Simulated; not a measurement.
ZrN (rock salt)

```xyz
2
Lattice="0.0000 2.2932 2.2932 2.2932 0.0000 2.2932 2.2932 2.2932 0.0000" Properties=species:S:1:pos:R:3 pbc="T T T"
N      0.0000     0.0000     0.0000
Zr     2.2932     2.2932     2.2932
```

Scan: atom 1 (N, nearest neighbour Zr at 2.293 Å; its periodic images, 3.2 Å or more away, move with it) is displaced along Cartesian [110], direction (0.707, 0.707, 0.000) in Cartesian axes, by s. The other atoms stay.

The numbers are results of r2SCAN (plane waves to 500 eV, PAW, scalar-relativistic), not measurements. k mesh 14×14×14 (Γ-centred), Fermi-Dirac smearing 0.05 eV. The energy includes the smearing's −TS. With partly filled bands, energies and forces of such displacements shift with the k mesh and the smearing. The PAW data are the program's earlier set. ZrN is run without spin polarisation. ZrN was relaxed with its symmetry unable to fall. The zero of ΔE is the undisplaced structure. The last digit holds for this mesh only.

| s (Å) | ΔE (meV/cell) |
|---|---|
| -0.230 | 272.9 |
| -0.184 | 175.0 |
| -0.138 | 99.0 |
| -0.092 | 44.3 |
| -0.046 | 11.2 |
| 0.000 | 0.0 |
| 0.046 | 11.2 |
| 0.092 | 44.3 |
| 0.138 | 99.0 |
| 0.184 | 175.0 |
| 0.230 | 272.9 |

Problem. What force constant k = d²E/ds² at s = 0 does the table give?

Solution. 11 eV/Å². It is the second difference of the nearest points, corrected with the next pair.

Problem. With k = 10.57 eV/Å² from the forces, is the well harmonic out to s = 0.230 Å?

Solution. ½ks² = 279 meV/cell against the computed 273 meV/cell, so the well is close to harmonic there.

(For displaced atoms, the force is minus the slope of the energy, and its curvature is a force constant, which sets phonon frequencies.)
